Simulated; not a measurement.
Ga:
```
Ga
1.0
    2.66710     0.00000     0.00000
   -1.33355     2.30978     0.00000
    0.00000     0.00000    26.00000
Ga
1
Direct
  0.00000   0.00000   0.50000
```
The layer is periodic in x and y and isolated along z.

Relaxed with r²SCAN+D4. Special points in fractions of this cell's reciprocal vectors: Γ (0.000, 0.000, 0.000); M (0.500, 0.000, 0.000); K (0.333, 0.333, 0.000).

Problem. List the band energies nearest the Fermi level at these points for the unnamed program at the r²SCAN+D4 with spin–orbit coupling level (PAW).

Solution. In eV from the Fermi level; about four levels below and three above (degenerate sets whole), none deeper than 8.9 eV; … stands for higher levels left out; points with the same levels are listed once.

```tsv
k	below	above
Γ	-2.26 -2.26	3.49 3.49 4.43 4.43
M	-3.15 -3.15 -2.46 -2.46	4.25 4.25 …
K	-0.26 -0.26 -0.15 -0.15	…
```

Space group P6/mmm (flat triangular-type). The layer was typed in or built on a layer type; whether it exists free-standing was not checked. It is flat by the symmetry kept. The cell was relaxed with r²SCAN+D4 under the symmetry of its start; whether a distortion lowers the energy is not shown. The pairwise dispersion correction was not fitted to metals.

Potentials: the later of the program's two PAW sets.
